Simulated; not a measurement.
SrIF:
```yaml
crystal:
  lattice:
    - [4.24566, 0.00000, 0.00000]
    - [0.00000, 4.24566, 0.00000]
    - [0.00000, 0.00000, 9.00337]
  atoms:
    - { symbol: Sr, position: [0.50000, 0.00000, 0.14776] }
    - { symbol: Sr, position: [0.00000, 0.50000, 0.85224] }
    - { symbol: I, position: [0.50000, 0.00000, 0.67295] }
    - { symbol: I, position: [0.00000, 0.50000, 0.32705] }
    - { symbol: F, position: [0.50000, 0.50000, 0.00000] }
    - { symbol: F, position: [0.00000, 0.00000, 0.00000] }
```

Relaxed with r²SCAN+D4. Special points in fractions of this cell's reciprocal vectors: Γ (0.000, 0.000, 0.000); X (0.000, 0.500, 0.000); M (0.500, 0.500, 0.000); Z (0.000, 0.000, 0.500); R (0.000, 0.500, 0.500); A (0.500, 0.500, 0.500).

Problem. List the band energies nearest the valence-band maximum at these points for r²SCAN+D4 with spin–orbit coupling (plane waves, PAW).

Solution. In eV from the valence-band maximum; about four levels below and three above (degenerate sets whole), none deeper than 8.9 eV; points with the same levels are listed once.

```json
[
 {"k": "Γ", "below": "-0.16 -0.16 0.00 0.00", "above": "4.75 4.75 4.79 4.79"},
 {"k": "X", "below": "-0.32 -0.32 -0.32 -0.32", "above": "5.58 5.58 5.58 5.58"},
 {"k": "M", "below": "-0.88 -0.88 -0.88 -0.88", "above": "5.09 5.09 5.09 5.09"},
 {"k": "Z", "below": "-0.38 -0.38 -0.03 -0.03", "above": "4.91 4.91 5.33 5.33"},
 {"k": "R", "below": "-0.29 -0.29 -0.29 -0.29", "above": "5.69 5.69 5.69 5.69"},
 {"k": "A", "below": "-0.88 -0.88 -0.88 -0.88", "above": "5.44 5.44 5.44 5.44"}
]
```

Space group P4/nmm. The workflow started from a Materials Project entry (that database holds measured and hypothetical structures alike); the Crystallography Open Database copy checked does not list it. Its standing as an ambient phase is unchecked. Symmetry was held in the r²SCAN+D4 relaxation; its stability against distortions is not shown here.

Potentials: the later of the program's two PAW sets.
